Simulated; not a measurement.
With plane-wave PAW PBEsol, Si in the hcp (Mg type) structure (P6_3/mmc) relaxes to a = 2.696 Å, c = 4.430 Å. Si has 12 nearest neighbours from 2.70 Å (anticuboctahedral).

Electronic character: metallic (no gap).

An equation-of-state fit gives a bulk modulus of 95.7 GPa. The relaxed-ion elastic constants in GPa are C11 = 108, C12 = 87.0, C13 = 86.9, C33 = 127, C44 = 29.5. The elastic constants imply a Debye temperature near 323 K.

The start of the workflow was typed in or built on a structure type; the Crystallography Open Database copy checked does not list it. It is not the phase usual at ambient conditions (space group No. 227). Symmetry was held in the PBEsol relaxation; whether a distortion lowers the energy is not shown. As this level gives no gap, shear constants depend on the k-mesh and smearing (Fermi–Dirac, 0.1 eV here). On the denser mesh and wider smearing of the elastic run this cell carries a stress of 1.3 GPa.

Potentials: the earlier of the program's two PAW sets. The files were generated under PBE; for other functionals the program regenerates the frozen cores, and for LDA and PBEsol the local potential too.
